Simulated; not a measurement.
VP₄Si₂:
```xyz
7
Lattice="3.4708 0.0000 0.0000 -1.7354 3.0058 0.0000 0.0000 0.0000 45.0000" Properties=species:S:1:pos:R:3 pbc="T T F"
P      0.0000     2.0039    17.9189
Si     1.7354     1.0019    18.9191
P      1.7354     1.0019    21.1488
V      0.0000     0.0000    22.5000
P      1.7354     1.0019    23.8512
Si     1.7354     1.0019    26.0809
P      0.0000     2.0039    27.0811
```
The run is spin-polarised.
The layer is periodic in x and y and isolated along z.

Relaxed with r²SCAN+D4.

All from r²SCAN+D4 in a plane-wave PAW code, unless another level is named. Give the Bader charges.

P -1.58 to -1.21, Si +2.13, V +1.31 e.

What about the net moment?

0.14 μB per atom.

Space group P-6m2 (MA2Z4 (prismatic core, outer Z over the empty site)-type). The layer was typed in or built on a layer type; whether it exists free-standing was not checked. The cell was relaxed with r²SCAN+D4 under the symmetry of its start; its stability against distortions is not shown here. The final state is ferromagnetic, chosen from 2 collinear starts compared on coarse meshes (ties went to the first, and starts can fall back to one state), not a proven ground state. Other orbital occupations within this spin state were not tried.

Potentials: the later of the program's two PAW sets.
